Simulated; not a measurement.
BP:
```yaml
crystal:
  lattice:
    - [0.00000, 2.24536, 2.24536]
    - [2.24536, 0.00000, 2.24536]
    - [2.24536, 2.24536, 0.00000]
  atoms:
    - { symbol: B, position: [0.00000, 0.00000, 0.00000] }
    - { symbol: P, position: [0.75000, 0.75000, 0.75000] }
```

Tensor components refer to the Cartesian frame of this cell.

**Question.** Give the high-frequency dielectric tensor and the Born effective charge tensors of the independent atoms from DFPT, LDA (plane waves, PAW).

**Answer.** 
ε∞:
```
9.18  0.00  0.00
0.00  9.18  0.00
0.00  0.00  9.18
```
Z* of atom 1 (B), rows: field, columns: displacement, in e:
```
-0.64   0.00   0.00
 0.00  -0.64   0.00
 0.00   0.00  -0.64
```
Z* of atom 2 (P), rows: field, columns: displacement, in e:
```
0.64  0.00  0.00
0.00  0.64  0.00
0.00  0.00  0.64
```

Space group F-43m (zinc blende). The LDA relaxation kept the symmetry of its start.

Potentials: the earlier of the program's two PAW sets. The files were generated under PBE; for other functionals the program regenerates the frozen cores, and for LDA and PBEsol the local potential too.
